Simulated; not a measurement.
KCl (rock salt, Fm-3m) at seven volumes, the unnamed program at the LDA level (PAW), scaled uniformly. One row is withheld.

| V (Å³/atom) | P (GPa) | gap on the k-mesh (eV) |
|---|---|---|
| 25.518 | 2.90 | 5.49 |
| 26.360 | 1.75 | 5.35 |
| 27.201 | 0.80 | 5.23 |
| 28.042 | 0.00 | 5.11 |
| 28.883 | ? | ? |
| 29.725 | -1.22 | 4.90 |
| 30.566 | -1.68 | 4.81 |

Question: Fit the shown pressures and predict the withheld one.

Answer: P = (3/2)B₀(x^(7/2) − x^(5/2))[1 + (3/4)(B′ − 4)(x − 1)] with x = (V₀/V)^(2/3). Least squares on the six rows gives V₀ = 28.043 Å³/atom, B₀ = 24.2 GPa, B′ = 5.03. At V = 28.883, x = 0.9805 and P = -0.66 GPa. The run itself gave -0.67 GPa.

Question: Do the same for the gap.

Answer: A parabola in y = ln(V/V₀) gives E_g = 5.11 + (-3.7)y + (3)y² eV; at y = 0.0295 that is 5.00 eV. The run gave 5.00 eV.

The cell was relaxed with LDA under the symmetry of its start; phonons on a q-mesh show no instability.

Potentials: the later of the program's two PAW sets.
